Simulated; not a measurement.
Input file for the unnamed code:

Unnamed-code input:
```yaml
crystal:
  lattice:
    - [-2.115, 2.115, 2.115]
    - [2.115, -2.115, 2.115]
    - [2.115, 2.115, -2.115]
  atoms:
    - { symbol: Na, position: [0.0, 0.0, 0.0] }
kpoints:
  mp_grid: { grid: [11, 11, 11] }
basis: { xc_grid: 2 }
hamiltonian:
  xc: pbesol
  pseudopotentials: { kind: paw }
scf:
  occupations: { method: gaussian, width: 0.1 }
relax:
  f_tol: 0.02
  max_steps: 150
  cell: {}
output: { eigenvalues: true }
```

Output (shortened):

```
Relaxation: its limit of steps is 150 (relax.max_steps)
Pseudopotentials: kind: paw
Pseudopotential: Na, paw, valence charge 9
Functional definition: PBEsol
Crystal: 1 atoms, lattice volume = 37.843 Å³
Basis set: ecut = 420 eV, 683 PW (Γ), exchange–correlation on 50×50×50 points (8 copies of the dense FFT grid, shifted against one another)
Bands: 9, of which v1, the nominal top of the filled ones, is band 5 counted from 1 (4 counted from 0)
Symmetry: 48 space group operations
Space group: Im-3m (ITA 229), of the structure as read, at distance tolerance 3.4e-5 Å
k-points: 56 of 1331
PAW frozen core: Na, regenerated for the run's functional, and the local potential with it
Initial wavefunctions: pseudopotential atomic-orbital guess
Eigensolver: davidson
Functional: x = pbesol(κ = 0.804, μ = 0.12345679012345678), c = pbesol(β = 0.046)
SCF iter   1: F=—  HF=-1475.871894 eV  |F-HF|=—  |Δ(HF+E_count)|=         —  Δρ=1.60e-3  dr2=4.32e-4  ethr=1.77e-3  ⟨swp⟩=4.9  Hψ=3187  notcnv=0
all-band conjugate gradients solve this SCF's bands
preconditioner: auto → none
SCF iter   2: F=—  HF=-1475.871364 eV  |F-HF|=—  |Δ(HF+E_count)|=   5.30e-4  Δρ=3.30e-4  dr2=1.64e-5  ethr=4.80e-6  ⟨swp⟩=2.4  Hψ=1211  notcnv=0
SCF iter   3: F=—  HF=-1475.871378 eV  |F-HF|=—  |Δ(HF+E_count)|=   1.43e-5  Δρ=8.38e-5  dr2=1.51e-6  ethr=1.82e-7  ⟨swp⟩=2.0  Hψ=712  notcnv=0
SCF iter   4: F=—  HF=-1475.871381 eV  |F-HF|=—  |Δ(HF+E_count)|=   2.96e-6  Δρ=3.26e-5  dr2=1.28e-7  ethr=1.67e-8  ⟨swp⟩=2.0  Hψ=736  notcnv=0
iter 5 did not close the SCF: its close was put off for the readings that it lacked (scf_convergence_deferred on its scf_iter line)
SCF iter   5: F=-1475.871381 eV  HF=-1475.871381 eV  |F-HF|=1.27e-8  |Δ(HF+E_count)|=   1.20e-7  Δρ=7.78e-6  dr2=7.13e-9  ethr=1.43e-9  ⟨swp⟩=2.0  Hψ=708  notcnv=0
SCF iter   6: F=-1475.871381 eV  HF=-1475.871381 eV  |F-HF|=1.34e-11  |Δ(HF+E_count)|=   6.78e-9  Δρ=2.68e-7  dr2=7.76e-12  ethr=7.92e-11  ⟨swp⟩=2.6  Hψ=1719  notcnv=0
SCF 1 converged in 6 iterations: F = -1475.871381 eV  dr2 = 7.76e-12
relax step   1: F+E_penalty+E_count = -1475.87138067 eV  Δ(F+E_penalty+E_count) = +0.000e0 eV  max|allowed force component| = 0.000e0 eV/Å  Δτ_max = 0.0000 Å  P = -0.317 GPa  Ω = 37.843 Å³  (6 SCF iters, dr2 threshold 1.00e-7 eV, accepted)
density extrapolation: transplant  |δρ|_rms = 3.878e-3 e/Å³  SAD shift = 6.747e-3 e/Å³
Crystal: 1 atoms, lattice volume = 37.555 Å³
Initial density: handed on by an earlier stage of this run
Initial wavefunctions: those handed on with the density
iter 1 solved again at ethr=1.71e-8 eV; its pass at ethr=3.10e-3 eV (dr2=1.54e-6 eV) is discarded
SCF iter   1: F=—  HF=-1475.871908 eV  |F-HF|=—  |Δ(HF+E_count)|=         —  Δρ=3.59e-5  dr2=6.73e-7  ethr=1.71e-8  ⟨swp⟩=3.5  Hψ=5011  notcnv=0
preconditioner: auto → none
SCF iter   2: F=-1475.871907 eV  HF=-1475.871907 eV  |F-HF|=4.68e-8  |Δ(HF+E_count)|=   4.54e-7  Δρ=1.29e-5  dr2=8.93e-8  ethr=1.11e-9  ⟨swp⟩=2.8  Hψ=1879  notcnv=0
SCF 2 converged in 2 iterations: F = -1475.871907 eV  dr2 = 8.93e-8
relax step   2: F+E_penalty+E_count = -1475.87190713 eV  Δ(F+E_penalty+E_count) = -5.265e-4 eV  max|allowed force component| = 0.000e0 eV/Å  Δτ_max = 0.0000 Å  P = -0.265 GPa  Ω = 37.555 Å³  energy of the carried Pulay correction = +1.785e-6 eV  (2 SCF iters, dr2 threshold 1.00e-7 eV, accepted)
density extrapolation: transplant  |δρ|_rms = 3.892e-3 e/Å³  SAD shift = 3.404e-2 e/Å³
Crystal: 1 atoms, lattice volume = 36.148 Å³
iter 1 solved again at ethr=2.31e-7 eV; its pass at ethr=3.10e-3 eV (dr2=2.08e-5 eV) is discarded
SCF iter   1: F=—  HF=-1475.873054 eV  |F-HF|=—  |Δ(HF+E_count)|=         —  Δρ=1.97e-4  dr2=2.04e-5  ethr=2.31e-7  ⟨swp⟩=2.6  Hψ=5163  notcnv=0
preconditioner: auto → none
SCF iter   2: F=—  HF=-1475.873043 eV  |F-HF|=—  |Δ(HF+E_count)|=   1.11e-5  Δρ=7.45e-5  dr2=2.85e-6  ethr=2.27e-7  ⟨swp⟩=2.3  Hψ=725  notcnv=0
SCF iter   3: F=—  HF=-1475.873042 eV  |F-HF|=—  |Δ(HF+E_count)|=   1.35e-6  Δρ=1.38e-5  dr2=1.21e-7  ethr=3.17e-8  ⟨swp⟩=1.0  Hψ=504  notcnv=0
SCF iter   4: F=-1475.873042 eV  HF=-1475.873042 eV  |F-HF|=3.27e-10  |Δ(HF+E_count)|=   4.76e-8  Δρ=9.23e-7  dr2=1.08e-10  ethr=1.11e-9  ⟨swp⟩=3.7  Hψ=1459  notcnv=0
SCF 3 converged in 4 iterations: F = -1475.873042 eV  dr2 = 1.08e-10
relax step   3: F+E_penalty+E_count = -1475.87304175 eV  Δ(F+E_penalty+E_count) = -1.135e-3 eV  max|allowed force component| = 0.000e0 eV/Å  Δτ_max = 0.0000 Å  P = +0.017 GPa  Ω = 36.148 Å³  energy of the carried Pulay correction = +1.069e-5 eV  (4 SCF iters, dr2 threshold 1.00e-7 eV, accepted)
Crystal: 1 atoms, lattice volume = 36.148 Å³
Initial wavefunctions: pseudopotential atomic-orbital guess (no wavefunctions were taken with the density)
iter 1 solved again at ethr=3.50e-8 eV; its pass at ethr=3.10e-3 eV (dr2=3.15e-6 eV) is discarded
SCF iter   1: F=—  HF=-1475.873027 eV  |F-HF|=—  |Δ(HF+E_count)|=         —  Δρ=1.20e-5  dr2=7.62e-9  ethr=3.50e-8  ⟨swp⟩=3.8  Hψ=4685  notcnv=0
preconditioner: auto → none
SCF iter   2: F=—  HF=-1475.873025 eV  |F-HF|=—  |Δ(HF+E_count)|=   2.21e-6  Δρ=4.96e-6  dr2=1.14e-9  ethr=8.46e-11  ⟨swp⟩=2.0  Hψ=748  notcnv=0
SCF iter   3: F=—  HF=-1475.873025 eV  |F-HF|=—  |Δ(HF+E_count)|=   2.88e-9  Δρ=1.56e-6  dr2=1.17e-10  ethr=1.27e-11  ⟨swp⟩=2.1  Hψ=710  notcnv=0
SCF iter   4: F=-1475.873025 eV  HF=-1475.873025 eV  |F-HF|=4.55e-13  |Δ(HF+E_count)|=  3.72e-10  Δρ=2.51e-8  dr2=4.58e-14  ethr=1.00e-12  ⟨swp⟩=3.2  Hψ=1834  notcnv=0
SCF 4 converged in 4 iterations: F = -1475.873025 eV  dr2 = 4.58e-14
relax step   4: F+E_penalty+E_count = -1475.87302522 eV  Δ(F+E_penalty+E_count) = +1.653e-5 eV  max|allowed force component| = 0.000e0 eV/Å  Δτ_max = 0.0000 Å  P = +0.019 GPa  Ω = 36.148 Å³  stress off target by 1.88e-2 GPa  SCF on the basis re-selected at this cell (its energy is not comparable with the rows above)  (4 SCF iters)
basis re-selected at this cell: Δ(F+E_penalty+E_count) = +1.653e-5 eV, ΔP = +0.002 GPa vs the last step
SCF converged after 4 iterations
Stability not checked (too_few_readings)
Free energy (F): -1475.873025 eV
Harris-Foulkes:  -1475.873025 eV  (|F-HF|=4.55e-13)
Internal energy: -1475.871296 eV  (E = F + TS)
E sigma→0 (E₀):  -1475.872161 eV
Entropy (-TS):   -0.001729 eV (-1.729 meV/atom)
Fermi energy:    1.846671 eV
--- Per-component energies (eV) ---
  E_band       = -239.020235
  E_kinetic    = 120.209338
  E_local      = -1435.505059  (includes V_loc(G=0)·N_el)
  E_nonlocal   = 115.874297
  E_hartree    = 524.079902
  E_xc         = -37.672989
  E_vxc        = -48.694792  (∫ρ·V_xc dr)
  E_paw        = -253.451170  (= ΣΔE_a)
  E_vpaw       = -39.063782  (= ΣTr[D̂ρ^β])
  E_aug_tail   = -0.000039  (compensation charges beyond the density's cutoff)
  E_ewald      = -509.460271
  E_core_change = 0.054694  (= ΣΔE_core)
  E_smearing   = -0.001729  (= −TS)
  E_closure    =  0.000000  (closes the sum)
  Σ components = -1475.873025   (vs F -1475.873025, Δ=0.00e0)
  [band-id]    e_kinetic+e_local+e_nonlocal+2·e_hartree+e_vxc+e_vpaw+e_augmentation_tail = -239.020232   (vs E_band -239.020235, Δ=2.94e-6)
--- Forces (eV/Å), atoms counted from 1 ---
  atom   1  Na     0.00000000     0.00000000     0.00000000
  max |Σ_I F_I| component: 0.0 eV/Å
--- Stress (GPa, compression-positive) ---
        0.018795       0.000000       0.000000
        0.000000       0.018795       0.000000
        0.000000       0.000000       0.018795
  P = ⅓ Tr σ = 0.0188 GPa (0.188 kbar)
  The stress holds the Pulay correction. Without it, at fixed plane waves, as pw.x and ABINIT print it: P = 0.0176 GPa
  The stress includes an estimate of the error left by incomplete SCF convergence (largest component  0.0000 GPa; it does not cover the PAW one-centre terms).
--- Band table (eV; the first three rows and the last of 56) ---
  k-point 0: bands = ["-50.8806", "-22.9465", "-22.9465", "-22.9465", "-1.5011", "13.7014", "13.7014", "13.7014", "14.7278"]
  k-point 1: bands = ["-50.8805", "-22.9496", "-22.9475", "-22.9465", "-1.3533", "11.9932", "12.8764", "13.2073", "13.7603"]
  k-point 2: bands = ["-50.8800", "-22.9581", "-22.9503", "-22.9464", "-0.9125", "9.6046", "11.8219", "12.4458", "12.7652"]
  k-point 55: bands = ["-50.8766", "-22.9749", "-22.9743", "-22.9743", "5.3517", "6.4474", "6.8585", "6.8585", "7.6702"]
  band table: 9 of 9 bands, residual norms ≤ 1.0e-3 eV
--- Relaxed structure (3 steps of the walk, 3 accepted, 1 SCFs on fresh bases) ---
  F+E_penalty+E_count = -1475.87302522 eV   max|allowed force component| = 0.000e0 eV/Å   (the final SCF, on the basis selected at the relaxed cell)
to start a new deck from the relaxed geometry:
  cell:  # Å, volume = 36.1484 Å³
    - [-2.082938373356923, 2.082938373356923, 2.082938373356923]
    - [2.082938373356923, -2.082938373356923, 2.082938373356923]
    - [2.082938373356923, 2.082938373356923, -2.082938373356923]
  atoms:
    - { symbol: Na, position: [0.0, 0.0, 0.0] }
```

Cost: about 6 core-seconds (a rough figure) on shared cores.

Symmetry was held in the PBEsol relaxation.

Potentials: the later of the program's two PAW sets.

The unnamed code is a plane-wave DFT program.
